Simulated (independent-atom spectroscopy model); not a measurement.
# TiAlO₃: ion backscattering

Material: TiAlO₃, density 4.171 g/cm³ (from a DFT-relaxed cell). Calculated for a thin film: kinematic factor at the mean atomic weight, Rutherford cross section in the laboratory frame with L'Ecuyer screening, area = atoms × cross section. Energy loss, isotope splitting and nuclear resonances are left out, resolution is ideal, and atoms about as light as the ion give no peak.

Input settings:

```yaml
task: "rbs"
elements: ["Ti", "Al", "O"]
counts: [1, 1, 3]
density: 4.171   # g/cm^3
ion: "H"
ion_energy: 0.2   # MeV
scattering_angle: 150   # deg
```

Conditions: 0.2 MeV ¹H ions, scattering angle 150°.

```tsv
energy (keV)	assignment	relative intensity	kinematic factor	cross section (b/sr)
158.1	O	39.9	0.7903	2.36
174.0	Al	35.1	0.8699	6.23
184.9	Ti	100.0	0.9245	17.7
```

Q: How do the shares of the listed intensity compare with the atomic fractions?

A: Ti: 57.1 % of the intensity, 20.0 % of the atoms; O: 22.8 % of the intensity, 60.0 % of the atoms; Al: 20.1 % of the intensity, 20.0 % of the atoms. The Rutherford cross section grows roughly as Z².
